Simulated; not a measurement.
LaTe$_{2}$ in space group P4/nmm (No. 129; Te on 2a, Te on 2c, La on 2c), DFT-PBE with PAW potentials, all energies at zero smearing, with the estimated change up to a 700 eV cutoff added, with one set of potentials and settings (totals compare only within such a set). Cell of 6 atoms (4 Te, 2 La): -40428.428 eV.

| element | reference phase | E (eV/atom) |
|---|---|---|
| Te | P3_221, 3 atoms in the cell | -6979.9590 |
| La | P6_3/mmc, 4 atoms in the cell | -6250.0953 |

Formation energy per atom, worked out: (-40428.428 − 4×(-6979.9590) − 2×(-6250.0953))/6 = -1.400 eV/atom (-135 kJ per mol of atoms), at 0 K, without zero-point energy or fitted corrections.

The workflow started from an entry of the Crystallography Open Database (COD), which files this formula under 2 space groups. Whether it is the stable phase at ambient conditions was not checked. The PBE relaxation kept the symmetry of its start; whether a distortion lowers the energy is not shown. The references are the lowest solids computed at this level, not always the standard phases. Scalar-relativistic: spin–orbit coupling is off unless named, which matters more the heavier the elements.

Potentials: the later of the program's two PAW sets.
